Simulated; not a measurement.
Data:

CaTiO3:
Space group Pm-3m (No. 221); a = 3.882 Å, b = 3.882 Å, c = 3.882 Å, α = 90.00°, β = 90.00°, γ = 90.00°

```
atom  site  symmetry       x       y       z
----  ----  --------  ------  ------  ------
Ca      1a      m-3m  0.0000  0.0000  0.0000
Ti      1b      m-3m  0.5000  0.5000  0.5000
O       3c    4/mm.m  0.0000  0.5000  0.5000
```

This is the PBE-relaxed structure.

Q: All from the unnamed program at the PBE level (PAW), unless another level is named. Give the formation energy from the elements (no fitted shifts).

A: -3.06 eV/atom.

Q: Next, the HSE06 gap on the PBE cell?

A: 3.34 eV.

Q: Give the conduction-band minimum.

A: at Γ.

Q: Predict the weight of the valence-edge state by species (Voronoi cells).

A: O 99 %.

Q: Predict the valence-band maximum.

A: at R.

A made-up cell: these elements were put on the sites of a structure type; the Crystallography Open Database files this formula in space group No. 221, but the cells were not matched. Whether it is the stable phase at ambient conditions was not checked. The cell was relaxed with PBE under the symmetry of its start. At this level the phase is dynamically unstable (imaginary phonons). The run is not spin-polarised. The references are the lowest solids computed at this level, not always the standard phases (solids in place of the gases).

Potentials: the later of the program's two PAW sets.
